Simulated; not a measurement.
According to the unnamed program at the r²SCAN level (PAW), BPO4 in the tetragonal phase (I-4; B on 2d, P on 2a, O on 8g) relaxes to a = 4.351 Å, c = 6.660 Å. B has 4 nearest neighbours from 1.46 Å (tetrahedral); P has 4 nearest neighbours from 1.53 Å (tetrahedral); O has 2 nearest neighbours from 1.46 Å (bent). Against the elements it lies at -2.45 eV/atom, with no fitted shifts.

The Kohn–Sham gap is 8.25 eV (indirect). The valence maximum lies at M and the conduction minimum at Γ.

The first step of the workflow began from a Materials Project structure, measured or hypothetical; the Crystallography Open Database files this formula in space group No. 82, but the cells were not matched. Whether it is the stable phase at ambient conditions was not checked. The r²SCAN relaxation kept the symmetry of its start; its stability against distortions is not shown here. The references are the lowest solids computed at this level, not always the standard phases (solids in place of the gases).

Potentials: the earlier of the program's two PAW sets. The files were generated under PBE; for other functionals the program regenerates the frozen cores, and for LDA and PBEsol the local potential too.
